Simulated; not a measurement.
## fluorite-structured RaBr₂

Level of theory: DFT, PBE, scalar-relativistic, no spin polarisation; plane waves to 600 eV with PAW datasets, Γ-centred 6×6×6 mesh, 0.05 eV Gaussian smearing. The datasets are the program's generated set soft_2.

```
CELL_PARAMETERS angstrom
0.00000 3.97294 3.97294
3.97294 0.00000 3.97294
3.97294 3.97294 0.00000
ATOMIC_POSITIONS crystal
Ra 0.00000 0.00000 0.00000
Br 0.25000 0.25000 0.25000
Br 0.75000 0.75000 0.75000
```

This is a trial structure made by placing the elements on a prototype's sites, so it needn't be the stable form.

The cell above was scaled in volume, its shape and atoms being fixed by the lattice's symmetry. Energies are counted from the cell above.

```tsv
V (Å³/atom)	ΔE (meV/atom)	P from the stress (GPa)
39.507	9.97	1.46
40.134	5.13	1.02
40.970	1.24	0.48
41.806	0.00	0.00
42.643	1.12	-0.42
43.479	4.35	-0.81
44.733	12.67	-1.30
45.987	24.57	-1.72
```

Question: Do the energies and the pressures agree? Compare −ΔE/ΔV between neighbouring points (1 meV/Å³ = 0.1602 GPa) with the mean of their pressures.

Answer: 
| interval (Å³/atom) | −ΔE/ΔV (GPa) | mean P (GPa) |
| --- | --- | --- |
| 39.51 to 40.13 | 1.2 | 1.2 |
| 40.13 to 40.97 | 0.7 | 0.7 |
| 40.97 to 41.81 | 0.2 | 0.2 |
| 41.81 to 42.64 | -0.2 | -0.2 |
| 42.64 to 43.48 | -0.6 | -0.6 |
| 43.48 to 44.73 | -1.1 | -1.1 |
| 44.73 to 45.99 | -1.5 | -1.5 |
They differ by 0.01 GPa at most.

Question: What do the two routes give for V0, B0 and B0′?

Answer: A third-order Birch–Murnaghan fit of the energies: V0 = 41.81 Å³/atom, B0 = 23 GPa, B0′ = 4.7. A polynomial of P in ln V, with B = −dP/d ln V at P = 0: V0 = 41.81 Å³/atom, B0 = 23 GPa, B0′ = 4.7.

B0·V0 = 22.6 GPa × 41.81 Å³ = 5.90 eV/atom sets the scale: near the minimum ΔE ≈ ½ B0 V0 x², with x = V/V0 − 1, and a pressure of 0.23 GPa squeezes the volume by about 1 %. At the ends of the curve: x = −5.5 % predicts 9.0 meV/atom and the run gives 10.0; x = +10.0 % predicts 29.4 meV/atom and the run gives 24.6. The lopsidedness is anharmonic: atoms resist being pushed together more than being pulled apart.

 Spin–orbit coupling, which matters for such heavy elements, is left out.

Timing: 8 of the runs behind this (PBE single point; inputs of 3 atoms) took 2.5 to 18 s of wall time each (median 2.9 s), on 2 threads (processor not recorded). Launch command: `dft run input.yaml --threads 2 --pin off --max-ram 3072MiB --backend cpu --events-out ev --progress --plain --runs-dir out`. The program was a development build.
